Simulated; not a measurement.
Simulated powder pattern, Mo Kα, λ = 0.71073 Å (kinematic, ideal powder, no thermal factors, no anomalous dispersion; the 30 strongest lines at most, above 1 %, up to 2θ = 45°):

```
2θ (°)  I/Imax (%)
------  ----------
9.74            62
13.79           13
15.42          100
16.90           30
19.54          9.9
21.88           14
24.00           33
24.99           28
25.95           17
27.78           16
29.50          8.8
31.13          5.0
31.92           26
32.69          4.2
34.19          3.7
35.63          9.5
37.71           22
38.38          4.9
39.69          9.8
40.96          3.9
42.21          2.2
42.82          4.6
43.42          4.7
44.61          1.4
```

The pattern belongs to a structure relaxed with PBE (plane waves, PAW).

Task: Which of these materials gives this?
A. BP, zinc blende
B. BAs, Pm-3n (B on 6c, As on 6d)
C. BiB, CsCl type
D. HfB2, P6/mmm (Hf on 1a, B on 2d)

Result: B, BAs, Pm-3n (B on 6c, As on 6d)

Task: Give the lattice parameters.

Result: a = 5.922 Å.

The start of the workflow was typed in or built on a structure type; neither database checked (COD, Materials Project) lists it. It is not the phase usual at ambient conditions (space group No. 216). Symmetry was held in the PBE relaxation; whether a distortion lowers the energy is not shown. Its formation energy is positive at this level, so the cell may be metastable or incomplete.

Potentials: the later of the program's two PAW sets.
